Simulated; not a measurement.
**CmTl3 in the AuCu3-type structure**

Method: PBEsol, scalar-relativistic; collinear spin; PAW, 420 eV, Γ-centred 8×8×8 mesh, 0.05 eV Gaussian smearing; PAW files: the program's generated set soft_2.

```cif
data_structure
_symmetry_space_group_name_H-M 'P 1'
_symmetry_Int_Tables_number 1
_cell_length_a 4.7056
_cell_length_b 4.7056
_cell_length_c 4.7056
_cell_angle_alpha 90.000
_cell_angle_beta 90.000
_cell_angle_gamma 90.000
_cell_volume 104.19
loop_
_atom_site_label
_atom_site_type_symbol
_atom_site_fract_x
_atom_site_fract_y
_atom_site_fract_z
_atom_site_occupancy
Cm1 Cm 0.00000 0.00000 0.00000 1
Tl1 Tl 0.00000 0.50000 0.50000 1
Tl2 Tl 0.50000 0.50000 0.00000 1
Tl3 Tl 0.50000 0.00000 0.50000 1
```

This is a trial structure made by placing the elements on a prototype's sites, so it needn't be the stable form.

Magnetic state: ferromagnetic, site spin moments Cm 6.78 μB.

Path: Γ–X–M–Γ–R–X | R–M, with Γ = (0.000, 0.000, 0.000), X = (0.000, 0.500, 0.000), M = (0.500, 0.500, 0.000), R = (0.500, 0.500, 0.500) in reciprocal vectors of the calculation's cell.

**Question.** Is it a metal or an insulator, and if it has a gap, where are the band edges on this path?

**Answer.** A metal: bands cross the Fermi level.

Bands as a text map, energy in eV from the Fermi level (dashes), each leg drawn with the same width, + spin up, o spin down, # both:
```
  3.75 |oo#ooo  + +o  ooo++oooo#oo+   +o       ++o#oo
  3.50 |oooooo#o   +o#  # + oo#o +o   ++ o o  +  +o  
  3.25 |o#  ++++# ooooo#++ o#o   o++++##+ o++++ ooooo
  3.00 |++#+    #oo #oo##o#+ + +++     + +#    #+ +#o
  2.75 |   ooooo + o #+  # +# #++++o o  o+ o  o  ++++
  2.50 |++#+++++o +++++#  +# +  o     + oo#+ o  +++ +
  2.25 |  +  +++++++  + #   +   +  +o  +   +o  +   ++
  2.00 |   #+    o  o+  ++  + + o    +  ++    +      
  1.75 |  +     +  o   +  oo   o+   +   +++ ++       
  1.50 |    o     o        +            oo           
  1.25 |     oooo#oo###ooo#o   o o        oo       o#
  1.00 |ooo#ooooo   #  +oo##ooo+o oo  oo#ooo   oooo+ 
  0.75 |oooooo###o##ooooooooooooooooooooooo#ooooooooo
  0.50 |ooooo#ooo#+ ooooo#ooooooo#o    oo#oo      ooo
  0.25 |  oo+o  oo##oooo#o #o o# o       o+       +oo
  0.00 |----#-------+o-o#--o---o-------#--o-------o--
 -0.25 |   # #o   o o+++o #     #                 o++
 -0.50 |  +    oo# o+  ++#  + +           oo     #+  
 -0.75 | +o   ++ooo+     #  o o  o       #++     #   
 -1.00 |+#+##ooo#o+       ##++   +#   # o #o    #    
 -1.25 |ooo  +++++       +##oo+   o    o+#++   o+    
 -1.50 |          o      o    o   +oo#o+#+  oo#+     
 -1.75 |          +                #+#+ +   +#  o    
 -2.00 |                       +   + +o#      #+     
 -2.25 |      ++   #    #      o      +    +   o     
 -2.50 |     +  +               +  +++o   + ++++     
 -2.75 |    +    +  #           o+#      +      #    
 -3.00 |+++++++++++++++++++++++++#+#+#++++++++#++#+++
        Γ      X      M      Γ      R      XR       M
```

Without a U the 5f levels of Cm lie too near the Fermi level, so their share of the states there, and what hangs on it, is overstated. For elements this heavy, spin–orbit coupling would shift levels and gaps; it isn't included here. The run wasn't fully tested for a lower electronic state. Site moments are of spin, integrated over atomic spheres. No antiparallel order was tried.

Timing: the run behind this (4 atoms in its input, 2 SCF iterations) took 14 s (wall time) on 4 threads (processor not recorded). The program was a development build.
